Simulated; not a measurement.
CaTaO3:
```
CELL_PARAMETERS angstrom
      4.00688     0.00000     0.00000
      0.00000     4.00688     0.00000
      0.00000     0.00000     3.99882
ATOMIC_POSITIONS crystal
  Ta 0.50000 0.50000 0.52769
  Ca 0.00000 0.00000 0.11636
  O  0.00000 0.50000 0.51094
  O  0.50000 0.00000 0.51094
  O  0.50000 0.50000 0.02428
```

Relaxed with r²SCAN.

### Question
Give the Bader charges and basin volumes of the independent atoms, plane-wave PAW r²SCAN.

### Answer


```tsv
atom	Bader charge (e)	Bader volume (Å³)
Ta1	+2.63	9.8
Ca2	+1.60	13.2
O3	-1.41	13.6
O5	-1.40	14.0
```

Space group P4mm. The start of the workflow was typed in or built on a structure type; neither database checked (COD, Materials Project) lists it. Its standing as an ambient phase is unchecked. The r²SCAN relaxation kept the symmetry of its start; its stability against distortions is not shown here. No spin polarisation was allowed. The volume moved by -22 % from the start of the relaxation. Scalar-relativistic: spin–orbit coupling is off unless named, which matters more the heavier the elements.

Potentials: the earlier of the program's two PAW sets. The files were generated under PBE; for other functionals the program regenerates the frozen cores, and for LDA and PBEsol the local potential too.
